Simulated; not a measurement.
**MgS with Sb replacing S: gradients before and after relaxing the atoms**

Start: a supercell of MgS (rock salt type, Fm-3m) built from a Materials Project structure (computed, not necessarily an observed phase), with all atoms left at the host's positions.

```cif
data_Mg27SbS26
_symmetry_space_group_name_H-M 'Fm-3m'
_symmetry_Int_Tables_number 225
_cell_length_a 15.6264
_cell_length_b 15.6264
_cell_length_c 15.6264
_cell_angle_alpha 90.000
_cell_angle_beta 90.000
_cell_angle_gamma 90.000
loop_
_atom_site_label
_atom_site_type_symbol
_atom_site_symmetry_multiplicity
_atom_site_Wyckoff_symbol
_atom_site_fract_x
_atom_site_fract_y
_atom_site_fract_z
Mg1 Mg 32 f 0.3333 0.8333 0.8333
Mg2 Mg 24 e 0.5000 0.0000 0.8333
Mg6 Mg 48 h 0.8333 0.1667 0.0000
Mg27 Mg 4 a 0.0000 0.5000 0.5000
Sb Sb 4 b 0.5000 0.0000 0.0000
S29 S 48 i 0.6667 0.1667 0.0000
S32 S 32 f 0.8333 0.1667 0.1667
S42 S 24 e 0.0000 0.5000 0.3333
```

One atom of each set is listed; the run and its k-mesh use a cell of 54 atoms with edges of 11.05, 11.05, 11.05 Å.

Computed with an electronic-structure code: DFT, PBE, plane waves and PAW, scalar-relativistic, 420 eV cutoff, Γ-centred 2×2×2 k-points, Fermi–Dirac smearing 0.01 eV, cell charge -1.

The largest force at the start is 0.68 eV/Å. Relaxing the ions at fixed cell moves them by 0.084 Å at most (atom 5, Mg) and 0.040 Å rms.

```json
{"site": "Mg1", "moved (Å)": "0.020", "first shell before": "6 S at 2.60 Å", "first shell after": "6 S at 2.59–2.61 Å", "V_zz before (10²¹ V/m²)": "-0.010", "η before": "0.00"}
{"site": "Mg2", "moved (Å)": "0.084", "first shell before": "5 S at 2.60 Å, 1 Sb at 2.60 Å", "first shell after": "5 S at 2.54–2.64 Å, 1 Sb at 2.69 Å", "V_zz before (10²¹ V/m²)": "-1.20", "η before": "0.00"}
{"site": "Mg6", "moved (Å)": "0.022", "first shell before": "6 S at 2.60 Å", "first shell after": "6 S at 2.55–2.62 Å", "V_zz before (10²¹ V/m²)": "0.10", "η before": "0.90"}
{"site": "Sb", "moved (Å)": "0.000", "first shell before": "6 Mg at 2.60 Å", "first shell after": "6 Mg at 2.69 Å", "V_zz before (10²¹ V/m²)": "0.00", "η before": "–"}
{"site": "S29", "moved (Å)": "0.053", "first shell before": "6 Mg at 2.60 Å", "first shell after": "6 Mg at 2.55–2.64 Å", "V_zz before (10²¹ V/m²)": "-1.58", "η before": "0.01"}
{"site": "S32", "moved (Å)": "0.003", "first shell before": "6 Mg at 2.60 Å", "first shell after": "6 Mg at 2.61 Å", "V_zz before (10²¹ V/m²)": "0.34", "η before": "0.00"}
{"site": "S42", "moved (Å)": "0.022", "first shell before": "6 Mg at 2.60 Å", "first shell after": "6 Mg at 2.54–2.62 Å", "V_zz before (10²¹ V/m²)": "-0.12", "η before": "0.00"}
```

Problem. What are V_zz and η after the relaxation?

Solution. 

| site | V_zz after | η after | change of V_zz |
| --- | --- | --- | --- |
| Mg1 | 0.038 | 0.00 | +0.05 |
| Mg2 | -1.47 | 0.00 | -0.27 |
| Mg6 | 0.18 | 0.93 | +0.08 |
| Sb | 0.00 | – | 0.00 |
| S29 | -2.19 | 0.15 | -0.61 |
| S32 | 0.20 | 0.00 | -0.14 |
| S42 | 0.090 | 0.00 | +0.21 |

The largest change of V_zz is on S29, from -1.58 to -2.19. In per cent, |V_zz| changes by +22 on Mg, +39 on S (all sites that start above 0.5). V_zz changes sign on S42 (same axis). Other sites without a gradient aren't listed.

The defect repeats with the cell of 54 atoms, so it feels its images: sites between two images don't show the values beside a lone defect, and zeros or small values of η there can come from the images' arrangement. A uniform background compensates the cell's charge. Without spin–orbit coupling (the program notes it for Sb) the gradients can shift by some per cent, and by up to a factor of two, as the program warns.
Before: The neighbours have not yet relaxed around the defect (largest force 0.68 eV/Å), so a real crystal will differ.
After: The relaxation keeps the site symmetry m-3m of the start, so the impurity can't leave its site; a start off the site could end lower.

Of two timed runs behind this (inputs of 54 atoms), the shorter took 82 s of wall time and the longer 3.2 min, on one thread of Arm Neoverse V2. Launch command: `dft run input.yaml --threads 1 --pin off --max-ram 3072MiB --backend cpu --events-out ev --progress --plain --runs-dir out`. The machines were shared, and the program was a development build.
